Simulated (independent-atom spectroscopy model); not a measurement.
# X-ray reflectivity of Ta / B₄C / PbS / GaN

Calculated: specular X-ray reflectivity by Parratt recursion with Névot-Croce roughness and Henke factors; no beam divergence or background; θ is the grazing angle of incidence, not 2θ. Photon energy 6930.3 eV; layers from the top.

| layer | density (g/cm³) | thickness (nm) | roughness of its top (nm) |
| --- | --- | --- | --- |
| Ta | 15.17 | 1.66 | 0.16 |
| B₄C | 2.37 | 21.3 | 0.55 |
| PbS | 6.97 | 35.5 | 0.47 |
| GaN | 6.15 | substrate | 0.6 |

(θ (°), log₁₀ R): (0.070, -0.01), (0.090, -0.02), (0.110, -0.02), (0.130, -0.03), (0.150, -0.03), (0.170, -0.04), (0.190, -0.05), (0.210, -0.05), (0.230, -0.06), (0.250, -0.08), (0.270, -0.11), (0.290, -0.27), (0.310, -0.32), (0.330, -0.12), (0.350, -0.15), (0.370, -0.23), (0.390, -0.52), (0.410, -1.94), (0.430, -1.28), (0.450, -0.83), (0.470, -0.69), (0.490, -0.70), (0.510, -0.77), (0.530, -0.88), (0.550, -1.07), (0.570, -1.36), (0.590, -1.56), (0.610, -1.54), (0.630, -1.43), (0.650, -1.29), (0.670, -1.19), (0.690, -1.18), (0.710, -1.23), (0.730, -1.30), (0.750, -1.40), (0.770, -1.55), (0.790, -1.73), (0.810, -1.79), (0.830, -1.74), (0.850, -1.68), (0.870, -1.62), (0.890, -1.56), (0.910, -1.54), (0.930, -1.58), (0.950, -1.67), (0.970, -1.76), (0.990, -1.86), (1.010, -1.97), (1.030, -2.05), (1.050, -2.04), (1.070, -1.96), (1.090, -1.91), (1.110, -1.89), (1.130, -1.89), (1.150, -1.90), (1.170, -1.95), (1.190, -2.05), (1.210, -2.16), (1.230, -2.24), (1.250, -2.29)

The reflectivity stays below one half from 0.39° on. Away from its ends the grid shows 5 minima deeper than 0.02 in log₁₀ R, and log₁₀ R is -2.3 at 1.25°.
